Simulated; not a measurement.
## MoBr5 and its competing phases

All numbers below come from an electronic-structure code, DFT PBE, scalar-relativistic, plane waves, PAW. All cells share a 420 eV cutoff and Γ-centred k meshes spaced about 0.3 Å⁻¹ or finer (0.25 for metals, 2π included). Spin is collinear.

Formation energies are uncorrected and refer to the elements' standard structures at the same level. The references include crystalline Br.

Temperature and zero-point effects are left out. Weakly bound directions are ill-defined at this level, which has no dispersion term (MoBr5 C2/m, MoBr3 Pmmn). The reference form of Br is held partly by dispersion forces, which this level lacks. The magnetic state reached may not be the lowest.

The competitors are the elements and 2 reference phases of this chemical system (from databases or known types: MoBr2, MoBr3), relaxed at the same level; other known phases may be missing.

The candidate was reached from: a cell proposed by chemical analogy, changed on relaxing.

```yaml
crystal:
  lattice:
    - [3.47345, -9.64075, 0.00000]
    - [3.47345, 9.64075, 0.00000]
    - [-0.05423, 0.00000, 6.38023]
  atoms:
    - { symbol: Mo, position: [0.10670, 0.89330, 0.50000] }
    - { symbol: Mo, position: [0.89330, 0.10670, 0.50000] }
    - { symbol: Br, position: [0.03550, 0.65946, 0.26120] }
    - { symbol: Br, position: [0.34053, 0.96450, 0.73880] }
    - { symbol: Br, position: [0.38470, 0.19313, 0.28353] }
    - { symbol: Br, position: [0.80687, 0.61530, 0.71647] }
    - { symbol: Br, position: [0.14167, 0.14167, 0.72246] }
    - { symbol: Br, position: [0.96450, 0.34053, 0.73880] }
    - { symbol: Br, position: [0.65946, 0.03550, 0.26120] }
    - { symbol: Br, position: [0.61530, 0.80687, 0.71647] }
    - { symbol: Br, position: [0.19313, 0.38470, 0.28353] }
    - { symbol: Br, position: [0.85833, 0.85833, 0.27754] }
```

**Question.** Where does it stand against these competitors?

**Answer.** Stable against them. Its formation energy is -0.486 eV/atom. The lowest competing mixture at this composition is this:

```json
{"phase": "Br", "space group": "-", "source": "element", "share of atoms": "0.3333", "ΔE_f (eV/atom)": "0.000"}
{"phase": "MoBr3", "space group": "Pmmn (No. 59)", "source": "Materials Project", "share of atoms": "0.6667", "ΔE_f (eV/atom)": "-0.599"}
```

The mixture lies at -0.399 eV/atom, and the candidate lies 87 meV/atom below it. The candidate matches no cell in the subsets of the Crystallography Open Database and the Materials Project at hand. So it is stable against the phases compared, though an unlisted phase or errors of the functional could undo that. Phonons aren't part of this comparison. It carries parallel moments up to 0.7 μB.
